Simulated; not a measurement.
A run. Input:

Input:
```yaml
crystal:
  lattice:
    - [-2.2535773131, 2.2535773131, 4.2676598313]
    - [2.2535773131, -2.2535773131, 4.2676598313]
    - [2.2535773131, 2.2535773131, -4.2676598313]
  atoms:
    - { symbol: Sn, position: [0.0, 0.0, 0.0] }
    - { symbol: Ge, position: [0.75, 0.25, 0.5] }
    - { symbol: Ge, position: [0.25, 0.75, 0.5] }
    - { symbol: Ge, position: [0.5, 0.5, 0.0] }
kpoints:
  mp_grid: { grid: [13, 13, 13] }
basis: { xc_grid: 2 }
hamiltonian:
  xc: pbe
  pseudopotentials: { kind: paw }
scf:
  occupations: { method: gaussian, width: 0.05 }
relax:
  f_tol: 0.01
  max_steps: 60
  cell: { stress_tol: 0.008 }
output: { eigenvalues: true }
```

Output (shortened):

```
Pseudopotential: Sn, paw, valence charge 14
Pseudopotential: Ge, paw, valence charge 14
Functional definition: PBE
Crystal: 4 atoms, lattice volume = 86.695 Å³
Basis set: ecut = 420 eV, 1703 PW (Γ), exchange–correlation on 72×72×72 points (8 copies of the dense FFT grid, shifted against one another)
Bands: 34, of which v1, the nominal top of the filled ones, is band 28 counted from 1 (27 counted from 0)
Symmetry: 16 space group operations
Space group: I4/mmm (ITA 139), of the structure as read, at distance tolerance 4.4e-5 Å
k-points: 196 of 2197
SCF 1 converged in 7 iterations: F = -18908.006785 eV  dr2 = 1.10e-8
relax step   1: F+E_penalty+E_count = -18908.00678527 eV  Δ(F+E_penalty+E_count) = +0.000e0 eV  max|allowed force component| = 7.589e-19 eV/Å  Δτ_max = 0.0000 Å  P = -0.004 GPa  Ω = 86.695 Å³  (7 SCF iters, dr2 threshold 1.00e-7 eV, accepted)
Crystal: 4 atoms, lattice volume = 86.688 Å³
SCF 2 converged in 4 iterations: F = -18908.006840 eV  dr2 = 1.78e-9
relax step   2: F+E_penalty+E_count = -18908.00684017 eV  Δ(F+E_penalty+E_count) = -5.490e-5 eV  max|allowed force component| = 1.626e-19 eV/Å  Δτ_max = 0.0000 Å  P = -0.006 GPa  Ω = 86.688 Å³  energy of the carried Pulay correction = +1.311e-6 eV  (4 SCF …
Crystal: 4 atoms, lattice volume = 86.403 Å³
Basis set: ecut = 420 eV, 1687 PW (Γ), exchange–correlation on 72×72×72 points (8 copies of the dense FFT grid, shifted against one another)
SCF 3 converged in 6 iterations: F = -18908.007324 eV  dr2 = 1.31e-9
relax step   3: F+E_penalty+E_count = -18908.00732435 eV  Δ(F+E_penalty+E_count) = -4.842e-4 eV  max|allowed force component| = 6.505e-19 eV/Å  Δτ_max = 0.0000 Å  P = +0.115 GPa  Ω = 86.403 Å³  energy of the carried Pulay correction = +5.830e-5 eV  (6 SCF …
Crystal: 4 atoms, lattice volume = 86.803 Å³
SCF 4 converged in 4 iterations: F = -18908.007204 eV  dr2 = 1.61e-8
relax step   4: F+E_penalty+E_count = -18908.00720448 eV  Δ(F+E_penalty+E_count) = +1.199e-4 eV  max|allowed force component| = 3.469e-18 eV/Å  Δτ_max = 0.0000 Å  P = -0.138 GPa  Ω = 86.803 Å³  energy of the carried Pulay correction = -2.344e-5 eV  (4 SCF …
Crystal: 4 atoms, lattice volume = 86.557 Å³
SCF 5 converged in 8 iterations: F = -18908.007363 eV  dr2 = 1.17e-13
relax step   5: F+E_penalty+E_count = -18908.00736267 eV  Δ(F+E_penalty+E_count) = -3.831e-5 eV  max|allowed force component| = 2.168e-19 eV/Å  Δτ_max = 0.0000 Å  P = +0.020 GPa  Ω = 86.557 Å³  energy of the carried Pulay correction = +2.686e-5 eV  (8 SCF iters, accepted)
Crystal: 4 atoms, lattice volume = 86.590 Å³
SCF 6 converged in 3 iterations: F = -18908.007360 eV  dr2 = 7.45e-10
relax step   6: F+E_penalty+E_count = -18908.00736023 eV  Δ(F+E_penalty+E_count) = +2.434e-6 eV  max|allowed force component| = 4.120e-18 eV/Å  Δτ_max = 0.0000 Å  P = -0.006 GPa  Ω = 86.590 Å³  energy of the carried Pulay correction = +2.009e-5 eV  (3 SCF …
Crystal: 4 atoms, lattice volume = 86.581 Å³
SCF 7 converged in 3 iterations: F = -18908.007363 eV  dr2 = 1.21e-10
relax step   7: F+E_penalty+E_count = -18908.00736273 eV  Δ(F+E_penalty+E_count) = -2.494e-6 eV  max|allowed force component| = 2.982e-19 eV/Å  Δτ_max = 0.0000 Å  P = +0.001 GPa  Ω = 86.581 Å³  energy of the carried Pulay correction = +2.179e-5 eV  (3 SCF …
Crystal: 4 atoms, lattice volume = 86.581 Å³
SCF 8 converged in 7 iterations: F = -18908.007345 eV  dr2 = 9.21e-13
relax step   8: F+E_penalty+E_count = -18908.00734518 eV  Δ(F+E_penalty+E_count) = +1.754e-5 eV  max|allowed force component| = 0.0 eV/Å  Δτ_max = 0.0000 Å  P = +0.001 GPa  Ω = 86.581 Å³  stress off target by 3.43e-3 GPa  SCF on the basis re-selected at this …
SCF converged after 7 iterations
Free energy (F): -18908.007345 eV
Harris-Foulkes:  -18908.007345 eV  (|F-HF|=0.00e0)
Internal energy: -18908.005507 eV  (E = F + TS)
E sigma→0 (E₀):  -18908.006426 eV
Entropy (-TS):   -0.001838 eV (-0.460 meV/atom)
Fermi energy:    10.588719 eV
--- Per-component energies (eV) ---
  E_band       = -445.509662
  E_kinetic    = 514.685999
  E_local      = -7371.616133  (includes V_loc(G=0)·N_el)
  E_nonlocal   = 1210.590746
  E_hartree    = 3378.889985
  E_xc         = -608.877302
  E_vxc        = -288.705104  (∫ρ·V_xc dr)
  E_paw        = -10181.771977  (= ΣΔE_a)
  E_vpaw       = -1268.246011  (= ΣTr[D̂ρ^β])
  E_aug_tail   = 0.000863  (compensation charges beyond the density's cutoff)
  E_ewald      = -5849.907687
  E_smearing   = -0.001838  (= −TS)
  E_closure    =  0.000000  (closes the sum)
  Σ components = -18908.007345   (vs F -18908.007345, Δ=0.00e0)
--- Forces (eV/Å), atoms counted from 1 ---
  atom   1  Sn     0.00000000     0.00000000     0.00000000
  atom   2  Ge     0.00000000     0.00000000     0.00000000
  atom   3  Ge     0.00000000     0.00000000     0.00000000
  atom   4  Ge     0.00000000     0.00000000     0.00000000
  max |Σ_I F_I| component: 2.17e-19 eV/Å
--- Stress (GPa, compression-positive) ---
       -0.000190       0.000000       0.000000
        0.000000      -0.000190       0.000000
        0.000000       0.000000       0.003432
  P = ⅓ Tr σ = 0.0010 GPa (0.010 kbar)
--- Band table (eV; the first three rows and the last of 196) ---
  k-point 0: bands = ["-14.1850", "-14.1646", "-14.1617", "-14.1617", "-14.1593", "-14.1486", "-14.1486", "-14.1483", "-14.1404", "-14.1253", "-14.1206", "-14.1178", "-14.1080", "-14.1080", "-14.0980", "-10.9238", "-10.9153", "-10.9153", "-10.9128", …
  k-point 1: bands = ["-14.1829", "-14.1643", "-14.1635", "-14.1611", "-14.1556", "-14.1531", "-14.1497", "-14.1428", "-14.1395", "-14.1253", "-14.1216", "-14.1185", "-14.1090", "-14.1090", "-14.0997", "-10.9230", "-10.9157", "-10.9155", "-10.9136", …
  k-point 2: bands = ["-14.1776", "-14.1664", "-14.1598", "-14.1593", "-14.1563", "-14.1520", "-14.1505", "-14.1375", "-14.1369", "-14.1252", "-14.1250", "-14.1202", "-14.1132", "-14.1118", "-14.1024", "-10.9207", "-10.9168", "-10.9158", "-10.9157", …
  k-point 195: bands = ["-14.1842", "-14.1833", "-14.1776", "-14.1732", "-14.1592", "-14.1493", "-14.1464", "-14.1319", "-14.1314", "-14.1238", "-14.1233", "-14.1079", "-14.1029", "-14.1026", "-14.0992", "-10.9240", "-10.9133", "-10.9119", "-10.9115", …
--- Relaxed structure (7 steps of the walk, 6 accepted, 1 SCFs on fresh bases) ---
  F+E_penalty+E_count = -18908.00734518 eV   max|allowed force component| = 0.0 eV/Å   (the final SCF, on the basis selected at the relaxed cell)
  cell:  # Å, volume = 86.5814 Å³
    - [-2.2388272219309773, 2.2388272219309773, 4.318405706272325]
    - [2.2388272219309773, -2.2388272219309773, 4.318405706272325]
    - [2.2388272219309773, 2.2388272219309773, -4.318405706272325]
  atoms:
    - { symbol: Sn, position: [0.0, 0.0, 0.0] }
    - { symbol: Ge, position: [0.75, 0.25, 0.5] }
    - { symbol: Ge, position: [0.25, 0.75, 0.5] }
    - { symbol: Ge, position: [0.5, 0.5, 0.0] }
```

Cost: very roughly 4 core-minutes on shared cores.

The workflow started from a Materials Project entry (that database holds measured and hypothetical structures alike); the Crystallography Open Database copy checked does not list it. Its standing as an ambient phase is unchecked. Symmetry was held in the PBE relaxation; whether a distortion lowers the energy is not shown. Its formation energy is positive at this level, so the cell may be metastable or incomplete. Spin–orbit coupling is left out wherever it is not named.

Potentials: the later of the program's two PAW sets.

The program is a plane-wave DFT code.
